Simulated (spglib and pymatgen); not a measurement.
Space group I4₁/amd, origin choice 1 (No. 141); a = b = 7.1693 Å, c = 9.1679 Å, α = β = γ = 90.00°

```tsv
atom	site	symmetry	x	y	z
Au	8c	.2/m.	0.0000	0.2500	0.1250
Br	8e	2mm.	0.0000	0.0000	0.3027
```

Problem. Decompose the zone-centre vibrations into irreducible representations and say which are IR or Raman active.

Solution. Point group 4/mmm, 8 atoms in the primitive cell, 24 modes. Γ = A1g + B1g + 2Eg + A1u + 3A2u + B1u + 3B2u + 5Eu. Acoustic: A2u + Eu. IR active: 2A2u + 4Eu. Raman active: A1g + B1g + 2Eg. Silent: A1u + B1u + 3B2u. (Labels as in phonopy's character tables, standard setting.)

Coordinates from mp-570140 of the Materials Project (computed, not measured). Worked out with spglib and pymatgen to 0.01 Å.
